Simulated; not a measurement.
SnS2 (CdI2 type)

```yaml
crystal:
  lattice:
    - [7.25193, 0.00000, 0.00000]
    - [-1.81298, 3.14018, 0.00000]
    - [0.00000, 0.00000, 5.57353]
  atoms:
    - { symbol: Sn, position: [0.00000, 0.00000, 0.00000] }
    - { symbol: Sn, position: [0.50000, 0.00000, 0.00000] }
    - { symbol: S, position: [0.16667, 0.66667, 0.26441] }
    - { symbol: S, position: [0.66667, 0.66667, 0.26441] }
    - { symbol: S, position: [0.33333, 0.33333, 0.73559] }
    - { symbol: S, position: [0.83333, 0.33333, 0.73559] }
```

In this cell atom 1 (Sn, nearest neighbour S at 2.560 Å; its periodic images, 3.6 Å or more away, move with it) is moved by u·(1.000, 0.000, 0.000) + v·(0.000, 0.000, 1.000); the rest is frozen.

Level of theory: PBEsol-D3(BJ) (plane waves to 420 eV, PAW, scalar-relativistic). k mesh 9×9×5 (Γ-centred), Fermi-Dirac smearing 0.05 eV. The energy includes the smearing's −TS. Points where atoms come too close for the PAW data are left out (x in tables, blank in figures). As the smearing reaches across the gap at some points, energies and forces of such displacements shift with the k mesh and the smearing. SnS2 was relaxed with its symmetry unable to fall. The PAW data are the program's earlier set. The last digit holds for this mesh only.

Changes of ΔE (meV/cell) from the point u = 0.000 Å, v = 0.000 Å when one coordinate moves alone (two changes are said to add if the coupling is within 5 % of the smaller one, nearly so within 20 %):

```
point                      change
-------------------------  ------
u = 0.000 Å, v = -0.640 Å  2322.1
u = 0.000 Å, v = -0.320 Å   632.2
u = -0.640 Å, v = 0.000 Å  2629.3
u = -0.320 Å, v = 0.000 Å   613.4
u = 0.320 Å, v = 0.000 Å    613.4
u = 0.640 Å, v = 0.000 Å   2629.3
u = 0.000 Å, v = 0.320 Å    632.2
u = 0.000 Å, v = 0.640 Å   2322.1
```

Q: Do the two effects add at u = -0.640 Å, v = 0.320 Å? Give the computed change.

A: The sum of the single changes is 2629.3 + (632.2) = 3261.5; the calculation gives 3777.2, so the coupling contributes 515.7 (over 20 % of the smaller single change, not additive).

Q: Do the two effects add at u = 0.320 Å, v = 0.320 Å? Give the computed change.

A: The sum of the single changes is 613.4 + (632.2) = 1245.6; the calculation gives 1561.7, so the coupling contributes 316.1 (over 20 % of the smaller single change, not additive).

Q: What is the change at u = -0.320 Å, v = 0.640 Å, where both move, and how far is it from the sum?

A: The sum of the single changes is 613.4 + (2322.1) = 2935.5; the calculation gives 3287.5, so the coupling contributes 352.0 (over 20 % of the smaller single change, not additive).

(For displaced atoms, the force is minus the slope of the energy, and its curvature is a force constant, which sets phonon frequencies.)
